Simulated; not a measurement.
An unnamed-code run. Input:

Unnamed-code input:
```yaml
crystal:
  lattice:
    - [0.0, 3.8510042801, 3.8510042801]
    - [3.8510042801, 0.0, 3.8510042801]
    - [3.8510042801, 3.8510042801, 0.0]
  atoms:
    - { symbol: Lu, position: [0.5, 0.5, 0.5] }
    - { symbol: Lu, position: [0.75, 0.75, 0.75] }
    - { symbol: Al, position: [0.125, 0.125, 0.125] }
    - { symbol: Al, position: [0.625, 0.125, 0.125] }
    - { symbol: Al, position: [0.125, 0.125, 0.625] }
    - { symbol: Al, position: [0.125, 0.625, 0.125] }
kpoints:
  mp_grid: { grid: [9, 9, 9] }
hamiltonian:
  xc: r2scan
  pseudopotentials: { kind: paw }
scf:
  occupations: { method: gaussian, width: 0.1 }
relax:
  f_tol: 0.01
  max_steps: 60
  cell: { stress_tol: 0.015 }
output: { eigenvalues: true }
```

Output (shortened):

```
Relaxation: its limit of steps is 60 (relax.max_steps)
Pseudopotentials: kind: paw
Pseudopotential: Lu, paw, valence charge 25
Pseudopotential: Al, paw, valence charge 3
Functional definition: r2SCAN
Crystal: 6 atoms, lattice volume = 114.223 Å³
Basis set: ecut = 500 eV, 2891 PW (Γ), exchange–correlation on 160×160×160 points (64 copies of the dense FFT grid, shifted against one another)
Bands: 38, of which v1, the nominal top of the filled ones, is band 31 counted from 1 (30 counted from 0)
Symmetry: 48 space group operations
Space group: Fd-3m (ITA 227), of the structure as read, at distance tolerance 4.9e-5 Å
k-points: 35 of 729
PAW frozen core: Lu, regenerated for the run's functional
PAW frozen core: Al, regenerated for the run's functional
Initial wavefunctions: pseudopotential atomic-orbital guess
Eigensolver: davidson
Functional: x = r2scan, c = r2scan; τ floored in thin density (d = 2e-4 eV/Å³)
all-band conjugate gradients solve this SCF's bands
SCF 1 converged in 8 iterations: F = -31652.352166 eV  dr2 = 2.57e-8
relax step   1: F+E_penalty+E_count = -31652.35216587 eV  Δ(F+E_penalty+E_count) = +0.000e0 eV  max|allowed force component| = 4.433e-18 eV/Å  Δτ_max = 0.0000 Å  P = +0.049 GPa  Ω = 114.223 Å³  (8 SCF iters, dr2 threshold 1.00e-7 eV, accepted)
density extrapolation: transplant  |δρ|_rms = 2.579e-2 e/Å³  SAD shift = 1.236e-3 e/Å³
Crystal: 6 atoms, lattice volume = 114.316 Å³
Initial density: handed on by an earlier stage of this run
Initial wavefunctions: those handed on with the density
SCF 2 converged in 5 iterations: F = -31652.352162 eV  dr2 = 5.44e-9
relax step   2: F+E_penalty+E_count = -31652.35216154 eV  Δ(F+E_penalty+E_count) = +4.336e-6 eV  max|allowed force component| = 2.332e-17 eV/Å  Δτ_max = 0.0000 Å  P = -0.026 GPa  Ω = 114.316 Å³  energy of the carried Pulay correction = -1.120e-5 eV  (5 SCF …
density extrapolation: transplant  |δρ|_rms = 2.578e-2 e/Å³  SAD shift = 4.256e-4 e/Å³
Crystal: 6 atoms, lattice volume = 114.284 Å³
SCF 3 converged in 4 iterations: F = -31652.352168 eV  dr2 = 1.14e-9
relax step   3: F+E_penalty+E_count = -31652.35216797 eV  Δ(F+E_penalty+E_count) = -6.435e-6 eV  max|allowed force component| = 2.756e-17 eV/Å  Δτ_max = 0.0000 Å  P = +0.000 GPa  Ω = 114.284 Å³  energy of the carried Pulay correction = -7.347e-6 eV  (4 SCF …
Crystal: 6 atoms, lattice volume = 114.284 Å³
Initial wavefunctions: pseudopotential atomic-orbital guess (no wavefunctions were taken with the density)
SCF 4 converged in 6 iterations: F = -31652.352170 eV  dr2 = 1.34e-12
relax step   4: F+E_penalty+E_count = -31652.35217039 eV  Δ(F+E_penalty+E_count) = -2.416e-6 eV  max|allowed force component| = 2.313e-17 eV/Å  Δτ_max = 0.0000 Å  P = +0.000 GPa  Ω = 114.284 Å³  stress off target by 9.26e-5 GPa  SCF on the basis re-selected …
SCF converged after 6 iterations
Stability not checked: this state was not tested for a lower state beside it, because too few of the mixer's solves of this state at the end of the SCF gave a …
Free energy (F): -31652.352170 eV
Harris-Foulkes:  -31652.352170 eV  (|F-HF|=2.91e-11)
Internal energy: -31652.334905 eV  (E = F + TS)
E sigma→0 (E₀):  -31652.343538 eV
Entropy (-TS):   -0.017265 eV (-2.878 meV/atom)
Fermi energy:    11.467210 eV
--- Per-component energies (eV) ---
  E_band       = -49.873797
  E_kinetic    = 936.048141
  E_local      = -15973.867986  (includes V_loc(G=0)·N_el)
  E_nonlocal   = 1176.543249
  E_hartree    = 6887.173654
  E_xc         = -578.212440
  E_vxc        = -711.379312  (∫ρ·V_xc dr)
  E_paw        = -16659.503066  (= ΣΔE_a)
  E_vpaw       = 712.083978  (= ΣTr[D̂ρ^β])
  E_aug_tail   = 0.000023  (compensation charges beyond the density's cutoff)
  E_vtau       = 36.350719  (kinetic-family band-sum trace: ∫τ·v_τ [+ j·A + Jᵃ·Aᵃ] dr)
  E_ewald      = -7441.631093
  E_core_change = 1.114614  (= ΣΔE_core)
  E_smearing   = -0.017265  (= −TS)
  E_closure    = 0.000000  (closes the sum)
  Σ components = -31652.352170   (vs F -31652.352170, Δ=0.00e0)
--- Forces (eV/Å), atoms counted from 1 ---
  atom   1  Lu     0.00000000     0.00000000     0.00000000
  atom   2  Lu     0.00000000     0.00000000     0.00000000
  atom   3  Al     0.00000000     0.00000000     0.00000000
  atom   4  Al     0.00000000     0.00000000     0.00000000
  atom   5  Al     0.00000000     0.00000000     0.00000000
  atom   6  Al     0.00000000     0.00000000     0.00000000
  max |Σ_I F_I| component: 1.16e-17 eV/Å
--- Stress (GPa, compression-positive) ---
        0.000093       0.000000       0.000000
        0.000000       0.000093       0.000000
        0.000000       0.000000       0.000093
  P = ⅓ Tr σ = 0.0001 GPa (0.001 kbar)
  The stress holds the Pulay correction. Without it, at fixed plane waves, as pw.x and ABINIT print it: P = -0.0190 GPa
  The stress includes an estimate of the error left by incomplete SCF convergence (largest component 0.0000 GPa).
--- Band table (eV; the first three rows and the last of 35) ---
  k-point 0: bands = ["-46.0987", "-46.0652", "-16.2428", "-16.2428", "-16.2428", "-16.0520", "-16.0520", "-16.0520", "1.2699", "6.6694", "6.6694", "6.6694", "6.6718", "6.6751", "6.6904", "6.6904", "6.6904", "6.7300", "6.7300", "6.7300", "6.7494", "6.7494", …
  k-point 1: bands = ["-46.0980", "-46.0659", "-16.2458", "-16.2458", "-16.2431", "-16.0527", "-16.0490", "-16.0490", "1.3745", "6.5261", "6.6681", "6.6681", "6.6755", "6.6907", "6.6944", "6.6944", "6.7096", "6.7274", "6.7274", "6.7291", "6.7481", "6.7481", …
  k-point 2: bands = ["-46.0959", "-46.0680", "-16.2531", "-16.2531", "-16.2439", "-16.0544", "-16.0419", "-16.0419", "1.6798", "5.8181", "6.6674", "6.6674", "6.6750", "6.6914", "6.7026", "6.7026", "6.7207", "6.7207", "6.7236", "6.7280", "6.7448", "6.7448", …
  k-point 34: bands = ["-46.0842", "-46.0797", "-16.2930", "-16.2871", "-16.1681", "-16.1327", "-16.0099", "-16.0052", "3.4249", "3.9535", "5.8872", "6.3517", "6.6882", "6.6892", "6.6950", "6.6952", "6.7027", "6.7097", "6.7100", "6.7171", "6.7227", "6.7295", …
  band table: 38 of 38 bands, residual norms ≤ 1.0e-3 eV
--- Relaxed structure (3 steps of the walk, 3 accepted, 1 SCFs on fresh bases) ---
  F+E_penalty+E_count = -31652.35217039 eV   max|allowed force component| = 2.313e-17 eV/Å   (the final SCF, on the basis selected at the relaxed cell)
to start a new deck from the relaxed geometry:
  cell:  # Å, volume = 114.2842 Å³
    - [0.0, 3.851696018567529, 3.851696018567529]
    - [3.851696018567529, 0.0, 3.851696018567529]
    - [3.851696018567529, 3.851696018567529, 0.0]
  atoms:
    - { symbol: Lu, position: [0.5000000000000001, 0.5000000000000001, 0.5000000000000001] }
    - { symbol: Lu, position: [0.7500000000000001, 0.7500000000000001, 0.7500000000000001] }
    - { symbol: Al, position: [0.12500000000000003, 0.12500000000000003, 0.12500000000000003] }
    - { symbol: Al, position: [0.625, 0.12500000000000006, 0.12500000000000006] }
    - { symbol: Al, position: [0.12500000000000003, 0.12500000000000003, 0.6250000000000001] }
    - { symbol: Al, position: [0.12500000000000006, 0.625, 0.12500000000000006] }
```

Cost: about 100 core-seconds (a rough figure) on shared cores.

The first step of the workflow began from a Materials Project structure, measured or hypothetical; the Crystallography Open Database copy checked does not list it. Whether it is the stable phase at ambient conditions was not checked. The r²SCAN relaxation kept the symmetry of its start; whether a distortion lowers the energy is not shown. Scalar-relativistic: spin–orbit coupling is off unless named, which matters more the heavier the elements.

Potentials: the later of the program's two PAW sets.

The unnamed code is a plane-wave DFT program.
